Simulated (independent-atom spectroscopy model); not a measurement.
# Microprobe k-ratios of CaIn₄Pd

Material: CaIn₄Pd, density 7.064 g/cm³ (from a DFT-relaxed cell). Simulated microprobe data: single-scattering Monte Carlo (8000 tracks, Dirac elastic cross sections, Joy-Luo stopping), k-ratios against notional pure-element standards, absorption on the way out, no fluorescence or Coster-Kronig feeding. H to Be give no line.

Beam 10 keV at normal incidence, take-off angle 52.5°.

```csv
line,mass share (%),k-ratio,k / mass fraction,escaping fraction,mean depth (nm)
Ca Kα,6.6,0.0818,1.24,0.95,100
In Lα,75.8,0.731,0.96,0.95,110
Pd Lα,17.6,0.173,0.98,0.94,110
```

Run: 0.38 s of CPU time on 1 thread of Intel(R) Xeon(R) Processor @ 2.60GHz (shared host), peak memory 0.87 GiB. The time includes the standards where they had not yet been cached.
